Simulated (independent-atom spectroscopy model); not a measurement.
**X-ray reflectivity of TiN / MgO**

Calculated: specular X-ray reflectivity by Parratt recursion with Névot-Croce roughness and Henke factors; no beam divergence or background; θ is the grazing angle of incidence, not 2θ. Photon energy 10000 eV; layers from the top.

| layer | density (g/cm³) | thickness (nm) | roughness of its top (nm) |
| --- | --- | --- | --- |
| TiN | 4.73 | 3.01 | 0.26 |
| MgO | 3.58 | substrate | 0.38 |

(θ (°), log₁₀ R): (0.100, -0.01), (0.150, -0.02), (0.200, -0.04), (0.250, -0.83), (0.300, -1.29), (0.350, -1.60), (0.400, -1.84), (0.450, -2.04), (0.500, -2.21), (0.550, -2.38), (0.600, -2.53), (0.650, -2.69), (0.700, -2.84), (0.750, -2.98), (0.800, -3.13), (0.850, -3.28), (0.900, -3.43), (0.950, -3.58), (1.000, -3.73), (1.050, -3.87), (1.100, -4.00), (1.150, -4.12), (1.200, -4.22), (1.250, -4.31), (1.300, -4.37), (1.350, -4.42), (1.400, -4.46), (1.450, -4.50), (1.500, -4.53), (1.550, -4.57), (1.600, -4.61), (1.650, -4.65), (1.700, -4.70), (1.750, -4.76), (1.800, -4.82), (1.850, -4.89), (1.900, -4.96), (1.950, -5.04), (2.000, -5.13), (2.050, -5.21)

The reflectivity stays below one half from 0.25° on. Away from its ends the grid shows no minima deeper than 0.02 in log₁₀ R, and log₁₀ R is -5.2 at 2.05°.
